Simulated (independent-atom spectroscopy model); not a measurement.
## X-ray reflectivity of Zr / Si

Calculated: specular X-ray reflectivity by Parratt recursion with Névot-Croce roughness and Henke factors; no beam divergence or background; θ is the grazing angle of incidence, not 2θ. Photon energy 8047.8 eV; layers from the top.

```csv
layer,density (g/cm³),thickness (nm),roughness of its top (nm)
Zr,6.42,30.5,0.41
Si,2.33,substrate,0.2
```

(θ (°), log₁₀ R): (0.080, -0.01), (0.110, -0.02), (0.140, -0.02), (0.170, -0.03), (0.200, -0.04), (0.230, -0.05), (0.260, -0.06), (0.290, -0.08), (0.320, -0.13), (0.350, -0.34), (0.380, -0.95), (0.410, -0.83), (0.440, -1.57), (0.470, -1.47), (0.500, -1.31), (0.530, -1.76), (0.560, -2.37), (0.590, -1.81), (0.620, -1.80), (0.650, -2.28), (0.680, -2.85), (0.710, -2.24), (0.740, -2.15), (0.770, -2.50), (0.800, -3.32), (0.830, -2.72), (0.860, -2.46), (0.890, -2.63), (0.920, -3.33), (0.950, -3.35), (0.980, -2.82), (1.010, -2.78), (1.040, -3.18), (1.070, -4.07), (1.100, -3.30), (1.130, -3.02), (1.160, -3.15), (1.190, -3.79), (1.220, -4.08), (1.250, -3.38), (1.280, -3.26), (1.310, -3.55), (1.340, -4.51), (1.370, -3.98), (1.400, -3.52), (1.430, -3.53), (1.460, -3.98), (1.490, -5.07), (1.520, -3.98), (1.550, -3.69)

The reflectivity stays below one half from 0.35° on. Away from its ends the grid shows 10 minima deeper than 0.02 in log₁₀ R, and log₁₀ R is -3.7 at 1.55°.
